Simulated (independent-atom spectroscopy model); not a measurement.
**Na₃SbO₃: microprobe k-ratios**

Material: Na₃SbO₃, density 3.768 g/cm³ (from a DFT-relaxed cell). k-ratios are calculated against notional pure-element standards by Monte Carlo with 8000 tracks; absorption is included, secondary fluorescence is not, and H to Be give no line. Absorption of lines under 1 keV comes from tables that are poor there, so their k-ratios are uncertain by tens of per cent; lines near an edge of the matrix are ill-defined too.

Beam 10 keV at normal incidence, take-off angle 40°.

```tsv
line	mass share (%)	k-ratio	k / mass fraction	escaping fraction	mean depth (nm)
Na Kα	28.9	0.189	0.65	0.53	250
Sb Lα	51.0	0.415	0.81	0.97	190
O Kα	20.1	0.202	1.00	0.67	260
```

Run: 0.37 s of CPU time on 1 thread of Intel(R) Xeon(R) Processor @ 2.60GHz (shared host), peak memory 0.87 GiB. The time includes the standards where they had not yet been cached.
